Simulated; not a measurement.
With the unnamed program at the PBEsol level (PAW), InGa3Sb3As in the orthorhombic phase (Pmm2; Pearson symbol oP8) relaxes to a = 4.306 Å, b = 4.321 Å, c = 12.234 Å. In has 4 nearest neighbours from 2.65 Å (tetrahedral); As has 4 nearest neighbours from 2.53 Å (tetrahedral); Ga on 1d has 4 nearest neighbours from 2.53 Å (tetrahedral); Sb on 1c has 4 nearest neighbours from 2.64 Å (tetrahedral). Its formation energy from the elements is -0.13 eV/atom, with no fitted shifts.

Electronic character: no gap, with almost no states at the Fermi level (zero-gap or semimetallic).

An equation-of-state fit gives a bulk modulus of 52.1 GPa.

The start of the workflow was typed in or built on a structure type; neither database checked (COD, Materials Project) lists it. Whether it is the stable phase at ambient conditions was not checked. The PBEsol relaxation kept the symmetry of its start; whether a distortion lowers the energy is not shown. The references are the lowest solids computed at this level, not always the standard phases. Scalar-relativistic: spin–orbit coupling is off unless named, which matters more the heavier the elements.

Potentials: the earlier of the program's two PAW sets. The files were generated under PBE; for other functionals the program regenerates the frozen cores, and for LDA and PBEsol the local potential too.
